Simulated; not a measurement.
This cell of Sc₃InN (anti-perovskite) is off equilibrium:

```
CELL_PARAMETERS angstrom
      4.41593     0.00000     0.00000
      0.00000     4.41593     0.00000
      0.00000     0.00000     4.41593
ATOMIC_POSITIONS crystal
  Sc 0.50000 0.50000 0.00000
  Sc 0.00000 0.50000 0.50000
  Sc 0.50000 0.00000 0.50000
  In 0.00000 0.00000 0.00000
  N  0.52114 0.52114 0.50000
```

These are PBEsol (plane waves to 420 eV, PAW, scalar-relativistic) values and carry that method's errors. k mesh 9×9×9 (Γ-centred), Fermi-Dirac smearing 0.05 eV. E stands for the smeared free energy. Stress and pressure are positive under compression. With partly filled bands, energies and forces of such displacements shift with the k mesh and the smearing. Sc3InN is run without spin polarisation. Sc3InN was relaxed with its symmetry unable to fall.

**Question.** What forces act on the atoms (eV/Å, Cartesian)?

**Answer.** 
```json
[
 {"atom": "Sc1", "Fx": "0.151", "Fy": "0.151", "Fz": "0.000"},
 {"atom": "Sc2", "Fx": "0.585", "Fy": "0.140", "Fz": "0.000"},
 {"atom": "Sc3", "Fx": "0.140", "Fy": "0.585", "Fz": "0.000"},
 {"atom": "In4", "Fx": "0.128", "Fy": "0.128", "Fz": "0.000"},
 {"atom": "N5", "Fx": "-1.004", "Fy": "-1.004", "Fz": "0.000"}
]
```

**Question.** Give the stress tensor in GPa and the pressure.

**Answer.** 
```
    0.7     -0.2      0.0
   -0.2      0.7      0.0
    0.0      0.0      0.1
```
The pressure, a third of the trace, is 0.5 GPa.

**Question.** In it atom 5 sits (0.093, 0.093, 0.000) Å away from its relaxed site. What is its energy relative to the relaxed cell?

**Answer.** 94 meV/cell.

(A displaced cell: forces are minus the slopes of the energy, force constants its curvatures, and phonons follow from these.)
